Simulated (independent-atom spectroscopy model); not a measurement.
## BaPPt: ion backscattering

Material: BaPPt, density 8.446 g/cm³ (from a DFT-relaxed cell). Calculated for a thin film: kinematic factor at the mean atomic weight, Rutherford cross section in the laboratory frame with L'Ecuyer screening, area = atoms × cross section. Energy loss, isotope splitting and nuclear resonances are left out, resolution is ideal, and atoms about as light as the ion give no peak.

Conditions: 3 MeV ⁷Li ions, scattering angle 170°.

| energy (keV) | assignment | relative intensity | kinematic factor | cross section (b/sr) |
| --- | --- | --- | --- | --- |
| 1201 | P | 3.4 | 0.4005 | 0.266 |
| 2449 | Ba | 51.7 | 0.8163 | 4.06 |
| 2601 | Pt | 100.0 | 0.8669 | 7.85 |

Problem. How do the shares of the listed intensity compare with the atomic fractions?

Solution. Pt: 64.5 % of the intensity, 33.3 % of the atoms; Ba: 33.3 % of the intensity, 33.3 % of the atoms; P: 2.2 % of the intensity, 33.3 % of the atoms. The Rutherford cross section grows roughly as Z².
